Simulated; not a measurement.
CuI:
```xyz
2
Lattice="0.0000 3.0472 3.0472 3.0472 0.0000 3.0472 3.0472 3.0472 0.0000" Properties=species:S:1:pos:R:3 pbc="T T T"
I      4.5708     4.5708     4.5708
Cu     0.0000     0.0000     0.0000
```

Relaxed with HSE06. Special points in fractions of this cell's reciprocal vectors: Γ (0.000, 0.000, 0.000); X (0.500, 0.000, 0.500); U (0.625, 0.250, 0.625); K (0.375, 0.375, 0.750); L (0.500, 0.500, 0.500); W (0.500, 0.250, 0.750).

Problem. List the band energies nearest the valence-band maximum at these points for plane-wave PAW HSE06.

Solution. In eV from the valence-band maximum; about four levels below and three above (degenerate sets whole), none deeper than 8.9 eV; points with the same levels are listed once.

```tsv
k	below	above
Γ	-2.42 -2.42 0.00 0.00 0.00	2.60 6.36 6.36 6.36
X	-2.34 -2.23 -1.89 -1.89	3.94 4.30 10.75
U	-2.40 -2.25 -1.95 -1.53	4.44 6.07 9.01
L	-2.40 -2.40 -2.35 -0.81 -0.81	3.62 6.86 6.86
W	-2.31 -2.31 -2.19 -1.64	5.92 6.12 7.54
```

Space group F-43m (zinc blende). Symmetry was held in the HSE06 relaxation. No spin polarisation was allowed. The hybrid was solved on a coarse mesh, the path and, where they were found, the r²SCAN edge points; its band edges are the extreme levels among these. Spin–orbit coupling is left out wherever it is not named.

Potentials: the later of the program's two PAW sets.
